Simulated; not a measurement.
**Pa: what relativity and spin–orbit coupling change**

```
CELL_PARAMETERS angstrom
-1.96479 1.96479 1.58405
1.96479 -1.96479 1.58405
1.96479 1.96479 -1.58405
ATOMIC_POSITIONS crystal
Pa 0.00000 0.00000 0.00000
```

Structure from Materials Project entry mp-62 (possibly hypothetical), not relaxed further.

Semilocal functionals without a Hubbard term describe localised f shells poorly; where the shell is localised, the real material differs.

One fixed cell is solved with LDA by LAPW (all electrons) under different relativistic treatments. Pressure is positive in compression.

Numerical set-up: a Γ-centred 13×13×13 k mesh, Fermi–Dirac smearing of 0.05 eV, basis error target 1 meV/atom, no spin polarisation.

```json
{"setting": "scalar-relativistic", "P (GPa)": "-6.14"}
{"setting": "non-relativistic", "P (GPa)": "?"}
{"setting": "with spin–orbit coupling", "P (GPa)": "?"}
{"setting": "scalar-relativistic, point nuclei", "P (GPa)": "-6.12"}
```

Problem. What belongs in the row "with spin–orbit coupling", column "P (GPa)"?

Solution. -5.55.

Problem. Give the missing entry: row "non-relativistic", column "P (GPa)".

Solution. -25.44.

Cost: 4 timed runs behind this took 24 s to 5.4 min of wall time each, on one thread (processor not recorded). The program was a development build.
